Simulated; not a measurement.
Input and command of a calculation (plane waves; scalar-relativistic PAW potentials unless the input names others):

```yaml
crystal:
  lattice:
    - [4.91606846, 0.0, 0.0]
    - [-2.45803423, 4.2574401731, 0.0]
    - [0.0, 0.0, 5.392375525]
  atoms:
    - { symbol: Li, position: [0.0, 0.0, 0.5] }
    - { symbol: Li, position: [0.3333333333, 0.6666666667, 0.0] }
    - { symbol: Li, position: [0.6666666667, 0.3333333333, 0.0] }
    - { symbol: Bi, position: [0.0, 0.0, 0.0] }
basis:
  ecutwfc: 420
kpoints:
  mp_grid: { grid: [12, 12, 8] }
hamiltonian:
  xc: pbesol
scf:
  occupations: { method: methfessel_paxton, width: 2.0 }
  max_iter: 60
output:
  forces: true
  eigenvalues: true
  stress: true
```

```bash
dft run input.yaml --threads 2 --pin off --max-ram 5120MiB --backend cpu --events-out ev --progress --plain --runs-dir out
```

Abridged log:
```
band count auto-derived: 25 (N_el = 24.0; filled up to band 12; 16 by the electrons, moments and atoms)
Pseudopotentials: kind: paw
Pseudopotential: Li, paw, valence charge 3, recommended cutoff 420 eV (normal)
Pseudopotential: Bi, paw, valence charge 15, recommended cutoff 420 eV (normal)
Functional definition: PBEsol
Crystal: 4 atoms, lattice volume = 112.862 Å³
Basis set: ecut = 420 eV, 2209 PW (Γ), exchange–correlation on 72×72×80 points (8 copies of the dense FFT grid, shifted against one another)
Bands: 25, of which v1, the nominal top of the filled ones, is band 12 counted from 1 (11 counted from 0)
Symmetry: 24 space group operations
Space group: P6/mmm (ITA 191), of the structure as read, at distance tolerance 4.8e-5 Å
k-points: 95 of 1152
Initial density: superposition of atomic densities (neutral atoms: chi_scale 0, normalization atom), corrected by the library's trained network
Initial wavefunctions: pseudopotential atomic-orbital guess
Functional: x = pbesol(κ = 0.804, μ = 0.12345679), c = pbesol(β = 0.046)
SCF iter   1: F=—  HF=-12852.138586 eV  |F-HF|=—  |Δ(HF+E_count)|=         —  Δρ=2.32e-3  dr2=1.32e-2  ethr=1.77e-3  ⟨swp⟩=5.8  Hψ=10078  notcnv=0
SCF iter   2: F=—  HF=-12852.135509 eV  |F-HF|=—  |Δ(HF+E_count)|=   3.08e-3  S|Δr|=    0.00e0  Δρ=1.55e-3  dr2=7.72e-3  ethr=5.51e-5  ⟨swp⟩=1.0  Hψ=3135  notcnv=0
SCF iter   3: F=—  HF=-12852.134473 eV  |F-HF|=—  |Δ(HF+E_count)|=   1.04e-3  S|Δr|=    0.00e0  Δρ=5.79e-4  dr2=1.18e-3  ethr=3.22e-5  ⟨swp⟩=2.0  Hψ=3189  notcnv=0
SCF iter   4: F=—  HF=-12852.134574 eV  |F-HF|=—  |Δ(HF+E_count)|=   1.01e-4  S|Δr|=    0.00e0  Δρ=2.84e-4  dr2=3.92e-4  ethr=4.90e-6  ⟨swp⟩=3.0  Hψ=3337  notcnv=0
SCF iter   5: F=—  HF=-12852.134643 eV  |F-HF|=—  |Δ(HF+E_count)|=   6.88e-5  S|Δr|=    0.00e0  Δρ=1.13e-4  dr2=4.09e-5  ethr=1.63e-6  ⟨swp⟩=2.0  Hψ=2637  notcnv=0
SCF iter   6: F=—  HF=-12852.134676 eV  |F-HF|=—  |Δ(HF+E_count)|=   3.30e-5  S|Δr|=    0.00e0  Δρ=3.24e-5  dr2=3.01e-6  ethr=1.71e-7  ⟨swp⟩=2.0  Hψ=3016  notcnv=0
SCF iter   7: F=—  HF=-12852.134676 eV  |F-HF|=—  |Δ(HF+E_count)|=   3.83e-7  S|Δr|=    0.00e0  Δρ=1.10e-5  dr2=3.25e-7  ethr=1.25e-8  ⟨swp⟩=2.0  Hψ=2856  notcnv=0
SCF iter   8: F=-12852.134676 eV  HF=-12852.134676 eV  |F-HF|=3.14e-9  |Δ(HF+E_count)|=   6.07e-8  S|Δr|=    0.00e0  Δρ=3.75e-6  dr2=2.77e-8  ethr=4.17e-10  ⟨swp⟩=7.2  Hψ=10137  notcnv=0
SCF 1 converged in 8 iterations: F = -12852.134676 eV  dr2 = 2.77e-8
SCF converged after 8 iterations
Stability not checked: this state was not tested for a lower state beside it, because cold or Methfessel-Paxton smearing, or corrected tetrahedra, fill the levels in a way that the test cannot read (fill_not_monotonic; see scf.lower_state_search)
Free energy (F): -12852.134676 eV
Harris-Foulkes:  -12852.134676 eV  (|F-HF|=3.14e-9)
Internal energy: -12852.901368 eV  (E = F + TS)
E sigma→0 (E₀):  -12852.326349 eV
Entropy (-TS):   0.766692 eV (191.673 meV/atom)
Fermi energy:    3.006880 eV
Step filling:    the computed levels leave a gap of 0.5602 eV = 0.3 smearing widths at the electron count; against every level under it full and every level over it empty, smearing changes F+E_penalty+E_count by +424.397 meV and its σ→0 estimate by +232.724 meV
--- Forces (eV/Å), atoms counted from 1 ---
  atom   1  Li     0.00000000     0.00000000     0.00000000
  atom   2  Li     0.00000000     0.00000000     0.00000000
  atom   3  Li     0.00000000     0.00000000     0.00000000
  atom   4  Bi     0.00000000     0.00000000     0.00000000
--- Stress (GPa, compression-positive) ---
       -0.706797       0.000000       0.000000
        0.000000      -0.706797       0.000000
        0.000000       0.000000      -0.050165
  P = ⅓ Tr σ = -0.4879 GPa (-4.879 kbar)
```

Q: Find the fault.

A: The fault is a smearing of electronvolts (scf.occupations: {"method": "gaussian", "width": 0.02} → {"method": "methfessel_paxton", "width": 2.0}, the first being the value of the sound run). Setting it back cures it. The run converged all the same, with an energy at zero smearing 57.56 meV/atom above the reference's, pressure -0.49 GPa, largest force 0.000 eV/Å, gap on the mesh 0.56 eV, so convergence alone doesn't show that an input is right. A reference run on usual settings, whose relaxation ended at this geometry, converged, and the end of its own relaxation has pressure 0.01 GPa, largest force 0.000 eV/Å, gap on the mesh 0.50 eV.

It took 7 s on 2 threads of Arm Neoverse V1 (shared host), peak memory 0.49 GiB.